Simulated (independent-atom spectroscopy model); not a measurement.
# X-ray reflectivity of GaN / Ti / SiO₂

Simulated: specular X-ray reflectivity by Parratt recursion with Névot-Croce roughness and Henke factors; no beam divergence or background; θ is the grazing angle of incidence, not 2θ. Photon energy 17479.3 eV; layers from the top.

```csv
layer,density (g/cm³),thickness (nm),roughness of its top (nm)
GaN,5.37,5.18,0.45
Ti,4.31,9.13,0.33
SiO₂,2.2,substrate,0.84
```

(θ (°), log₁₀ R): (0.080, -0.02), (0.110, -0.08), (0.140, -0.29), (0.170, -0.94), (0.200, -1.61), (0.230, -1.53), (0.260, -1.71), (0.290, -2.18), (0.320, -2.73), (0.350, -2.73), (0.380, -2.78), (0.410, -3.13), (0.440, -3.67), (0.470, -3.53), (0.500, -3.37), (0.530, -3.45), (0.560, -3.69), (0.590, -3.82), (0.620, -3.80), (0.650, -3.85), (0.680, -4.06), (0.710, -4.37), (0.740, -4.60), (0.770, -4.69), (0.800, -4.81), (0.830, -4.99), (0.860, -5.05), (0.890, -4.98), (0.920, -4.94), (0.950, -4.99), (0.980, -5.08), (1.010, -5.18), (1.040, -5.29), (1.070, -5.44), (1.100, -5.65), (1.130, -5.92), (1.160, -6.19), (1.190, -6.36), (1.220, -6.41), (1.250, -6.37)

The reflectivity stays below one half from 0.17° on. Away from its ends the grid shows 4 minima deeper than 0.02 in log₁₀ R, and log₁₀ R is -6.4 at 1.25°.
